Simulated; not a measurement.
# How far is this Hf₃B₂Ru from the hull?

These are results of DFT PBE, scalar-relativistic, plane waves, PAW, not measurements. Settings: cutoff 420 eV, Γ-centred meshes spaced at most about 0.3 Å⁻¹, and about 0.25 Å⁻¹ or finer for metals (2π included), Gaussian smearing. No spin polarisation.

Formation energies are uncorrected and refer to the elements' standard structures at the same level.

Temperature and zero-point effects are left out. Spin–orbit coupling, which can matter for Hf, is left out.

The competitors are the elements and 10 reference phases of this chemical system (from databases or known types, among them B2Ru, B3Ru2, B3Ru7, B8Ru11, HfB, HfB12, HfB2, HfB3), relaxed at the same level; other known phases may be missing.

The candidate was reached from: K3AuSe2 type (R-3c).

```cif
data_structure
_symmetry_space_group_name_H-M 'P 1'
_symmetry_Int_Tables_number 1
_cell_length_a 6.3914
_cell_length_b 6.3914
_cell_length_c 6.3914
_cell_angle_alpha 61.613
_cell_angle_beta 61.613
_cell_angle_gamma 61.613
_cell_volume 191.29
loop_
_atom_site_label
_atom_site_type_symbol
_atom_site_fract_x
_atom_site_fract_y
_atom_site_fract_z
_atom_site_occupancy
Hf1 Hf 0.95799 0.54201 0.25000 1
Hf2 Hf 0.25000 0.95799 0.54201 1
Hf3 Hf 0.54201 0.25000 0.95799 1
Hf4 Hf 0.04201 0.45799 0.75000 1
Hf5 Hf 0.75000 0.04201 0.45799 1
Hf6 Hf 0.45799 0.75000 0.04201 1
B1 B 0.14596 0.14596 0.14596 1
B2 B 0.35404 0.35404 0.35404 1
B3 B 0.85404 0.85404 0.85404 1
B4 B 0.64596 0.64596 0.64596 1
Ru1 Ru 0.00000 0.00000 0.00000 1
Ru2 Ru 0.50000 0.50000 0.50000 1
```

The lowest competing mixture at this composition:

| phase | space group | source | share of atoms | ΔE_f (eV/atom) |
| --- | --- | --- | --- | --- |
| Hf | - | element | 0.1667 | -0.0012 |
| HfB2 | P6/mmm (No. 191) | COD | 0.5000 | -1.008 |
| HfRu | Pm-3m (No. 221) | Materials Project | 0.3333 | -0.767 |

The lowest database cell of Hf (-0.0012) lies slightly below the reference, hence the non-zero entry.

Task: What are the hull's energy here, the candidate's formation energy and its margin?

Result: The hull lies at -0.760 eV/atom, the weighted sum of the last column. The candidate has -0.319 eV/atom, which is 0.44 eV/atom above it. The candidate matches no cell in the subsets of the Crystallography Open Database and the Materials Project at hand. A phase this far over the hull is unlikely to be made.
